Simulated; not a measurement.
MgAl$_{2}$O$_{4}$:
```
CELL_PARAMETERS angstrom
      0.00000     4.05254     4.05254
      4.05254     0.00000     4.05254
      4.05254     4.05254     0.00000
ATOMIC_POSITIONS crystal
  Mg 0.75000 0.75000 0.75000
  Mg 0.50000 0.50000 0.50000
  Al 0.62500 0.12500 0.12500
  Al 0.12500 0.12500 0.62500
  Al 0.12500 0.62500 0.12500
  Al 0.12500 0.12500 0.12500
  O  0.36145 0.36145 0.36145
  O  0.33435 0.88855 0.88855
  O  0.36145 0.36145 0.91565
  O  0.88855 0.33435 0.88855
  O  0.91565 0.36145 0.36145
  O  0.88855 0.88855 0.88855
  O  0.36145 0.91565 0.36145
  O  0.88855 0.88855 0.33435
```

x, y and z are the axes in which the lattice vectors are written.

Task: Give the high-frequency dielectric tensor and the Born effective charge tensors of the independent atoms from DFPT, the unnamed program at the PBEsol level (PAW).

Result: 
ε∞:
```
3.11  0.00  0.00
0.00  3.11  0.00
0.00  0.00  3.11
```
Z* of atom 1 (Mg), rows: field, columns: displacement, in e:
```
2.04  0.00  0.00
0.00  2.04  0.00
0.00  0.00  2.04
```
Z* of atom 3 (Al), rows: field, columns: displacement, in e:
```
 2.79  -0.29  -0.29
-0.29   2.79   0.29
-0.29   0.29   2.79
```
Z* of atom 7 (O), rows: field, columns: displacement, in e:
```
-1.90   0.00   0.00
 0.00  -1.90   0.00
 0.00   0.00  -1.90
```

Space group Fd-3m (spinel). Symmetry was held in the PBEsol relaxation.

Potentials: the earlier of the program's two PAW sets. The files were generated under PBE; for other functionals the program regenerates the frozen cores, and for LDA and PBEsol the local potential too.
